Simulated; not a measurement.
SiRu:
```
SiRu
1.0
    4.68961     0.00000     0.00000
    0.00000     4.68961     0.00000
    0.00000     0.00000     4.68961
Ru Si
4 4
Direct
  0.13109   0.13109   0.13109
  0.63109   0.36891   0.86891
  0.86891   0.63109   0.36891
  0.36891   0.86891   0.63109
  0.83825   0.83825   0.83825
  0.33825   0.66175   0.16175
  0.16175   0.33825   0.66175
  0.66175   0.16175   0.33825
```

Relaxed with PBEsol. Independent-particle spectrum: no excitons, no local fields, no scissors shift; 0.1 eV broadening; ε₁ of the summed bands alone.

Task: Tabulate the dielectric function from the unnamed program at the PBEsol level (PAW).

Result: 

```
E (eV)  ε₁ xx  ε₂ xx
------  -----  -----
0.0     51.80   0.00
0.5     12.48  38.03
1.0     21.50  13.65
1.5     22.70  20.45
2.0     14.53  18.19
2.5     11.69  21.38
3.0      3.00  19.18
3.5      3.28  11.74
4.0      5.59  12.11
4.5      6.37  12.03
5.0      4.47  14.53
5.5      3.47  11.76
6.0      4.91  13.02
6.5      1.48  14.24
7.0     -0.27  13.97
7.5     -2.12  12.90
8.0     -4.21  10.72
8.5     -3.57   9.14
9.0     -4.08   7.61
9.5     -4.66   6.44
10.0    -3.67   5.38
10.5    -3.80   4.94
11.0    -3.59   3.82
11.5    -2.83   3.64
12.0    -3.04   3.29
```

Task: From ε at 2.3 eV (xx: 16.95 + 20.13i), find n, k, the normal reflectivity and the absorption coefficient.

Result: n = 4.65, k = 2.164, R = 49 %, α = 2kE/ħc = 500000 cm⁻¹.

With all bands, ε∞ without local fields is 52.0.

Space group P2_13. The cell was relaxed with PBEsol under the symmetry of its start; of distortions, only those at the zone centre were tested. The run is not spin-polarised. Scalar-relativistic: spin–orbit coupling is off unless named, which matters more the heavier the elements.

Potentials: the later of the program's two PAW sets.
